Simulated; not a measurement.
HfMoC2: what symmetry allows forces and stress to be

```
Hf Mo C
1.0
     3.09916   -0.12766    0.00000
    -0.12766    3.12179    0.00000
     0.00000    0.00000    4.59675
Hf Mo C
1 1 2
Direct
  0.03014 0.00375 0.00000
  0.43682 0.49146 0.50000
  0.01313 0.96197 0.50000
  0.51991 0.54282 0.00000
```

Method: DFT PBE, scalar-relativistic, plane waves, PAW.

Plane waves to 420 eV, a k mesh through Γ of 12×12×8 on the computed 4-atom cell and Gaussian smearing (0.10 eV); no spin polarisation.

This distorted cell has space group Pm, with 2 operations.

Problem. Without a calculation: in which directions can each atom feel a force?

Solution. A force must be left unchanged by every operation that keeps its atom in place, so it lies in the space that those operations leave fixed. Atoms that the group maps onto each other feel forces of one size.
```json
{"atom": "Hf1", "site symmetry": "m", "operations at the site": "2", "equivalent to atom": "1", "allowed force (Cartesian)": "in the plane normal to (0.00, 0.00, 1.00)"}
{"atom": "Mo2", "site symmetry": "m", "operations at the site": "2", "equivalent to atom": "2", "allowed force (Cartesian)": "in the plane normal to (0.00, 0.00, 1.00)"}
{"atom": "C3", "site symmetry": "m", "operations at the site": "2", "equivalent to atom": "3", "allowed force (Cartesian)": "in the plane normal to (0.00, 0.00, 1.00)"}
{"atom": "C4", "site symmetry": "m", "operations at the site": "2", "equivalent to atom": "4", "allowed force (Cartesian)": "in the plane normal to (0.00, 0.00, 1.00)"}
```

That leaves 8 independent force components of 12, tied by 2 conditions that the forces sum to zero, so 6 remain. A relaxation in this cell that keeps the symmetry moves the atoms in these directions alone.

Problem. And the stress tensor?

Solution. It must be invariant under the point group, which leaves 4 independent components: yz, xz vanish.

Problem. Do the computed values obey this?

Solution. Yes. Forces (eV/Å):
```
Hf1 -0.242  0.726  0.000
Mo2  2.052  1.295  0.000
C3  -0.545  0.072  0.000
C4  -1.265 -2.093  0.000
```

Stress (GPa, compression positive, xx yy zz yz xz xy): 27.79 27.75 -2.68 0.00 0.00 18.34. The program imposes the same operations on density, forces and stress, so this confirms the analysis and is no independent test of the calculation.

Spin–orbit coupling is left out, which can shift energies with elements as heavy as these.

Timing: the PBE single point behind this (4 atoms in its input) took 39 s (wall time) on one thread (processor not recorded). Command: `dft run input.yaml --threads 1 --pin off --max-ram 1331MiB --backend cpu --events-out ev --progress --plain --runs-dir out`. The program was a development build.
